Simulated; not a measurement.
Q: LaC2 (MoSi2 or CaC2 type, I4/mmm) is relaxed with plane-wave PAW PBEsol. What lattice parameters of the conventional cell result?

A: a = 3.891 Å, c = 6.530 Å.

Q: Give the free coordinates with the occupied sites.

A: In one choice of origin and axes:

```tsv
atom	site	symmetry	x	y	z
La	2a	4/mmm	0.0000	0.0000	0.0000
C	4e	4mm	0.0000	0.0000	0.4009
```

Q: Is it a metal or does it have a gap at this level?

A: No gap at this level.

The workflow started from a Materials Project entry (that database holds measured and hypothetical structures alike); the Crystallography Open Database files this formula in space group No. 139, but the cells were not matched. Its standing as an ambient phase is unchecked. Symmetry was held in the PBEsol relaxation; its stability against distortions is not shown here. Scalar-relativistic: spin–orbit coupling is off unless named, which matters more the heavier the elements.

Potentials: the later of the program's two PAW sets.
